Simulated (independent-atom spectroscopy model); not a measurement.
# Si₂Mo: electron backscattering and penetration

Material: Si₂Mo, density 6.276 g/cm³ (from a cell in the Crystallography Open Database). Monte Carlo simulation with 6000 electron tracks, free-atom Dirac elastic cross sections and the Joy-Luo stopping power; no straggling, secondaries or channelling.

Beam tilt 30° from the normal.

| beam (keV) | backscatter coefficient | mean exit energy / beam energy | depth holding 99 % of tracks (nm) | median deposition depth (nm) | radius holding 90 % of exits (nm) |
| --- | --- | --- | --- | --- | --- |
| 3 | 0.34 | 0.70 | 68 | 20 | 37 |
| 15 | 0.34 | 0.70 | 860 | 260 | 520 |
| 25 | 0.36 | 0.71 | 2000 | 620 | 1200 |

Run: 0.98 s of CPU time on 1 thread of Intel(R) Xeon(R) Processor @ 2.60GHz (shared host), peak memory 0.87 GiB.
